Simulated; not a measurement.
**Question.** Each is relaxed and computed with plane-wave PAW r²SCAN. Which is the only metal?
A. Cs2P2Pd, Cmcm (Cs on 4c, Cs on 4c, P on 8g, Pd on 4a)
B. FeP, Pnma (Fe on 4c, P on 4c)
C. Cd2P3I, C2/c (Cd on 8f, P on 4e, P on 8f, I on 4e)
D. BP, zinc blende

**Answer.** B, FeP, Pnma (Fe on 4c, P on 4c). FeP: metal; Cs2P2Pd: gap 1.16 eV (indirect); BP: gap 1.41 eV (indirect); Cd2P3I: gap 1.41 eV (indirect). Spin orders computed, not proven ground states: FeP, Pnma (Fe on 4c, P on 4c) antiferromagnetic. Standing as an ambient phase not checked: FeP, Pnma (Fe on 4c, P on 4c); Cs2P2Pd, Cmcm (Cs on 4c, Cs on 4c, P on 8g, Pd on 4a); Cd2P3I, C2/c (Cd on 8f, P on 4e, P on 8f, I on 4e). All cells were relaxed under the symmetry of their starts (and spin orders); stability against distortions was not tested throughout. Rows with no word on spin ran without spin polarisation. Scalar-relativistic: spin–orbit coupling is off unless named, which matters more the heavier the elements.

Potentials: the later of the program's two PAW sets.
